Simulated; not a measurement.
# Lattice energy of solid HgC4F6

Method: DFT PBE+D3(BJ), scalar-relativistic, plane waves, PAW.

Plane waves to 420 eV, a k mesh through Γ of 6×4×4 on the computed 11-atom cell and Gaussian smearing (0.02 eV); no spin polarisation.

The relaxed primitive cell holds 1 HgC4F6 (symmetry kept; residual pressure -0.01 GPa). Each molecule is also computed alone in a box with 9 Å or more between images, first as cut from the crystal, then relaxed.

Space group P-1 (No. 2). a = 5.076 Å, b = 5.930 Å, c = 6.767 Å, α = 103.81°, β = 109.09°, γ = 107.82°
| atom | site | symmetry | x | y | z |
| --- | --- | --- | --- | --- | --- |
| Hg | 1a | -1 | 0.0000 | 0.0000 | 0.0000 |
| C | 2i | 1 | 0.2095 | 0.1337 | 0.8101 |
| C | 2i | 1 | 0.1919 | 0.3229 | 0.7393 |
| F | 2i | 1 | 0.3839 | 0.0201 | 0.7487 |
| F | 2i | 1 | 0.3297 | 0.4094 | 0.6193 |
| F | 2i | 1 | 0.0291 | 0.4501 | 0.7825 |

Task: What is the lattice energy?

Result: -0.664 eV (-64.1 kJ/mol) a molecule against the relaxed free molecules, without zero-point or thermal terms. Free molecules keep the site symmetry that they have in the crystal, and one conformer stands for all of a formula. The molecules are strained by 0.006 eV each in the crystal, which takes 169.8 Å³ a molecule. The gap on the mesh is 3.58 eV in the crystal and 3.94 eV between the free molecule's highest filled and lowest empty level.

The start is a cell measured at 110 K (doi:10.1021/ic991018h), with 151.03 Å³ a molecule; a static calculation leaves out thermal expansion, so the difference isn't the functional's error alone.

Spin-orbit coupling is left out.

Cost: 3 runs of about 9.1 core-minutes in all, on Intel Xeon Platinum 8259CL (Skylake/Cascade Lake) (shared hosts).